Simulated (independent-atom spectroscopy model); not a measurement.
# Li₂CuP₂O₇: X-ray fluorescence

Material: Li₂CuP₂O₇, density 2.714 g/cm³ (from a DFT-relaxed cell). Calculated with the Sherman equation for a thick sample under monochromatic light: primary fluorescence only, ideal detector. Only a fixed set of main lines is modelled (Kα, Kβ; from Sc Lℓ, Lη, Lα, Lβ1-4,6,15, Lγ1-3; from Gd Mα and Mβ, which are rough), and Siegbahn partners within 80 eV are merged at their weighted mean. Lines under 1 keV or 0.3 % are left out.

Input settings:

```yaml
task: "xrf"
elements: ["Li", "Cu", "P", "O"]
counts: [2, 1, 2, 7]
density: 2.714   # g/cm^3
photon_energy: 8.048   # keV
incidence_angle: 30   # deg
take_off_angle: 60   # deg
```

Conditions: 8.048 keV photons, incidence 30°, take-off 60° from the surface.

```
energy (keV)  assignment  relative intensity  depth (μm)
       2.010     P Kα1,2               100.0         3.3
       2.136     P Kβ1,3                 5.2         3.8
```

The depth is the 1/e sampling depth of each line in this geometry.

No peak is listed for Li, Cu, O: its lines are not excited, lie outside the range or fall under the cut.
